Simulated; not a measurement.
Method: PBEsol, scalar-relativistic; no spin polarisation; PAW, 420 eV, Γ-centred 10×10×4 mesh, 0.05 eV Gaussian smearing; PAW files: the program's generated set soft_2.

A crystal of composition XS, relaxed at this level of theory, gives this pattern between 10° and 80°.

Cu Kα1 powder pattern (kinematic, no thermal factors).
```csv
2θ (°),relative intensity
19.71,47
27.46,28
29.22,100
34.03,19
40.03,12
40.93,56
48.54,24
49.23,10
52.88,23
56.67,4
57.67,16
58.59,12
60.60,4
61.78,3
64.67,18
65.31,15
68.89,4
71.63,3
77.79,3
78.64,14
79.44,5
```

Task: Which lattice and cell does the pattern come from?

Result: Hexagonal, space group P6_3mc (No. 186), a = 3.748 Å, b = 3.748 Å, c = 9.002 Å, α = 90.00°, β = 90.00°, γ = 120.00°. The line positions fix the lattice at most, not the space group, and lines under 1 % of the strongest aren't listed; this is the group of the computed cell.

The calculation on XS, where X is one element, gave:

```json
{
 "Band gap": "zero (metallic)",
 "Density of states at the Fermi level": "about 1 states/(eV·atom)",
 "f electrons (orthogonalised atomic orbitals)": "X 0.55",
 "Formation energy from the elements (0 K, uncorrected)": "-1.23 eV/atom"
}
```

Sites: X on 2b, S on 2b.

Task: Which element is X?
A. Pa
B. Th
C. Ac
D. Ra

Result: B. X is Th, so the compound is ThS.

This is a trial structure; measured cells of the compound in the Crystallography Open Database are in space group Fm-3m (rock salt).

No spin–orbit coupling, a notable omission for heavy elements.

Cost: the PBEsol single point behind this (4 atoms in its input) took 31 s (wall time) on 4 threads (processor not recorded). The program was a development build.
